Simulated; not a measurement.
Crystals of one structure type (cubic perovskite) and one family of elements, relaxed and computed with an electronic-structure code at the r²SCAN level (PAW).

```tsv
crystal	V (Å³/atom)	B₀ by P(V) fit (GPa)
SrTiO3	11.93	189
BaTiO3	12.74	181
BaHfO3	14.58	171
BaZrO3	14.87	?
```

**Question.** Fit a straight line to ln B₀ against ln V and predict the withheld value.

**Answer.** Least squares on the 3 shown rows: ln B₀ = -0.49 × ln V + (6.452), with a scatter below 1 %. For BaZrO3 this gives 169. The run itself gave 163, somewhat below the line. A line through three points leaves only one degree of freedom, so its small scatter says little about how well it predicts a further crystal.

Not the usual ambient phase: BaTiO3, cubic perovskite. All cells were relaxed under the symmetry of their starts (and spin orders); stability against distortions was not tested throughout. Rows with no word on spin ran without spin polarisation. Scalar-relativistic: spin–orbit coupling is off unless named, which matters more the heavier the elements.

Potentials: the later of the program's two PAW sets.
